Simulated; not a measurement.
SiS$_{2}$ (SiS2 type, space group Ibam)

```xyz
6
Lattice="-3.0098 4.6965 2.7726 3.0098 -4.6965 2.7726 3.0098 4.6965 -2.7726" Properties=species:S:1:pos:R:3 pbc="T T T"
S      1.8387     3.5639     2.7726
S      1.1711    -1.1326     2.7726
S      1.8387     5.8291     0.0000
S      1.1711     1.1326     0.0000
Si     0.0000     0.0000     4.1589
Si     0.0000     0.0000     1.3863
```

In each cell atom 4 (S, nearest neighbour Si at 2.139 Å; its periodic images, 5.5 Å or more away, move with it) moves by s·(0.577, 0.577, 0.577) (along Cartesian [111]), the rest being held.

Calculation: PBEsol (plane waves to 420 eV, PAW, scalar-relativistic). k mesh 7×7×7 (Γ-centred), Fermi-Dirac smearing 0.05 eV. The energy includes the smearing's −TS. Left out: 1 of 11 points, with atoms too close for the PAW data. SiS2 was relaxed with its symmetry unable to fall. The zero of ΔE is the undisplaced structure.

```json
[
 {"s (Å)": "-0.512", "ΔE (meV/cell)": "4479"},
 {"s (Å)": "-0.384", "ΔE (meV/cell)": "2049"},
 {"s (Å)": "-0.256", "ΔE (meV/cell)": "withheld"},
 {"s (Å)": "-0.128", "ΔE (meV/cell)": "157"},
 {"s (Å)": "0.000", "ΔE (meV/cell)": "0"},
 {"s (Å)": "0.128", "ΔE (meV/cell)": "115"},
 {"s (Å)": "0.256", "ΔE (meV/cell)": "401"},
 {"s (Å)": "0.384", "ΔE (meV/cell)": "793"},
 {"s (Å)": "0.512", "ΔE (meV/cell)": "1247"},
 {"s (Å)": "0.640", "ΔE (meV/cell)": "1734"}
]
```

Q: Fit a polynomial form (powers 2, 3, 4) to the given rows and predict ΔE at s = -0.256.

A: Least squares on the 9 given rows: ΔE = (8677)·s² + (-12020)·s³ + (8053)·s⁴, in meV/cell with s in Å; root-mean-square residual 34.7 meV/cell. At -0.256 the fit gives 805 meV/cell; the calculation gives 752 meV/cell, so the interpolation is off by 53 (+7.0 %). The quadratic term alone would give 569 meV/cell.

(For displaced atoms, the force is minus the slope of the energy, and its curvature is a force constant, which sets phonon frequencies.)
